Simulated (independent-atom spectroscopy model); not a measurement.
X-ray reflectivity of MgF₂ / Ir / SrTiO₃

Simulated: specular X-ray reflectivity by Parratt recursion with Névot-Croce roughness and Henke factors; no beam divergence or background; θ is the grazing angle of incidence, not 2θ. Photon energy 8047.8 eV; layers from the top.

| layer | density (g/cm³) | thickness (nm) | roughness of its top (nm) |
| --- | --- | --- | --- |
| MgF₂ | 2.77 | 19 | 0.18 |
| Ir | 21.85 | 33.4 | 0.72 |
| SrTiO₃ | 5.12 | substrate | 0.99 |

(θ (°), log₁₀ R): (0.070, 0.00), (0.090, 0.00), (0.110, 0.00), (0.130, -0.01), (0.150, -0.01), (0.170, -0.01), (0.190, -0.01), (0.210, -0.01), (0.230, -0.02), (0.250, -0.03), (0.270, -0.05), (0.290, -0.09), (0.310, -0.12), (0.330, -0.10), (0.350, -0.08), (0.370, -0.07), (0.390, -0.08), (0.410, -0.09), (0.430, -0.11), (0.450, -0.14), (0.470, -0.16), (0.490, -0.16), (0.510, -0.17), (0.530, -0.18), (0.550, -0.22), (0.570, -0.29), (0.590, -0.44), (0.610, -0.65), (0.630, -0.87), (0.650, -1.06), (0.670, -1.07), (0.690, -1.17), (0.710, -1.34), (0.730, -1.30), (0.750, -1.30), (0.770, -1.52), (0.790, -1.80), (0.810, -1.81), (0.830, -1.81), (0.850, -1.96), (0.870, -2.23), (0.890, -2.37), (0.910, -2.13), (0.930, -1.96), (0.950, -2.00), (0.970, -2.24), (0.990, -2.44), (1.010, -2.38), (1.030, -2.38), (1.050, -2.56), (1.070, -2.88), (1.090, -3.21), (1.110, -3.13), (1.130, -2.79), (1.150, -2.60), (1.170, -2.62), (1.190, -2.82), (1.210, -3.01), (1.230, -2.99), (1.250, -2.99)

The reflectivity stays below one half from 0.59° on. Away from its ends the grid shows 6 minima deeper than 0.02 in log₁₀ R, and log₁₀ R is -3.0 at 1.25°.
